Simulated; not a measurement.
Li₂S:
```xyz
3
Lattice="0.0000 2.8272 2.8272 2.8272 0.0000 2.8272 2.8272 2.8272 0.0000" Properties=species:S:1:pos:R:3 pbc="T T T"
Li     1.4136     1.4136     1.4136
Li     4.2408     4.2408     4.2408
S      0.0000     0.0000     0.0000
```

Relaxed with PBEsol.

Task: Give the optical modes at the zone centre with their infrared activity from DFPT, PBEsol in a plane-wave PAW code.

Result: Transverse frequencies, without the LO–TO term; a row sums one degenerate level.

```tsv
ω (cm⁻¹)	degeneracy	IR ((D/Å)²/amu)	activity	symmetry
335	3	24.92	IR	T1u
385	3	0.00	IR-inactive	T2g
```

Task: How high does the top mode go among those that the LO–TO term moves?

Result: 460 cm⁻¹ for q along x.

Space group Fm-3m (anti-fluorite). Symmetry was held in the PBEsol relaxation; of distortions, only those at the zone centre were tested.

Potentials: the later of the program's two PAW sets.
